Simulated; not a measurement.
HfSiO4:
```
HfSiO4
1.0
   -3.29168     3.29168     2.98348
    3.29168    -3.29168     2.98348
    3.29168     3.29168    -2.98348
Hf Si O
2 2 8
Cartesian
  0.00000   0.00000   0.00000
  0.00000   3.29168   1.49174
  3.29168   0.00000   1.49174
  0.00000   0.00000   2.98348
  3.29168   2.07517  -1.08540
  4.50818   0.00000   0.40634
  0.00000   1.21650   1.89809
  2.07517   0.00000   0.40634
  3.29168   1.21650   2.57714
  1.21650   0.00000   4.06888
  3.29168  -1.21650   2.57714
  2.07517   3.29168   1.08540
```

Relaxed with PBEsol. Special points in fractions of this cell's reciprocal vectors: Γ (0.000, 0.000, 0.000); X (0.000, 0.000, 0.500); M (-0.500, 0.500, 0.500); Z (0.455, 0.455, -0.455); Z0 (-0.455, 0.545, 0.455); P (0.250, 0.250, 0.250); N (0.000, 0.500, 0.000).

Problem. List the band energies nearest the valence-band maximum at these points for the unnamed program at the PBEsol level (PAW).

Solution. In eV from the valence-band maximum; about four levels below and three above (degenerate sets whole), none deeper than 8.9 eV; points with the same levels are listed once.

| k | below | above |
|---|---|---|
| Γ | -0.55 -0.55 -0.54 0.00 | 5.78 6.01 6.10 |
| X | -0.91 -0.91 -0.59 -0.59 | 5.39 5.39 6.52 6.52 |
| M | -1.08 -1.08 -0.86 -0.86 | 6.27 6.27 6.56 6.56 |
| Z | -1.00 -1.00 -0.81 -0.81 | 6.18 6.36 6.46 |
| P | -1.12 -1.12 -0.49 -0.49 | 5.39 5.39 6.78 6.78 |
| N | -0.94 -0.82 -0.25 -0.19 | 5.66 5.81 6.60 |

Space group I4_1/amd. The cell was relaxed with PBEsol under the symmetry of its start. The run is not spin-polarised. Scalar-relativistic: spin–orbit coupling is off unless named, which matters more the heavier the elements.

Potentials: the earlier of the program's two PAW sets. The files were generated under PBE; for other functionals the program regenerates the frozen cores, and for LDA and PBEsol the local potential too.
